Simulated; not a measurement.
Question: ScAs (rock salt, Fm-3m) is relaxed with DFT-LDA with PAW potentials. What lattice parameters of the conventional cell result?

Answer: a = 5.354 Å.

Question: Is it a metal or does it have a gap at this level?

Answer: No gap at this level.

The workflow started from a Materials Project entry (that database holds measured and hypothetical structures alike); the Crystallography Open Database files this formula in space group No. 225, but the cells were not matched. Its standing as an ambient phase is unchecked. Symmetry was held in the LDA relaxation; of distortions, only those at the zone centre were tested. No spin polarisation was allowed. Scalar-relativistic: spin–orbit coupling is off unless named, which matters more the heavier the elements.

Potentials: the later of the program's two PAW sets.
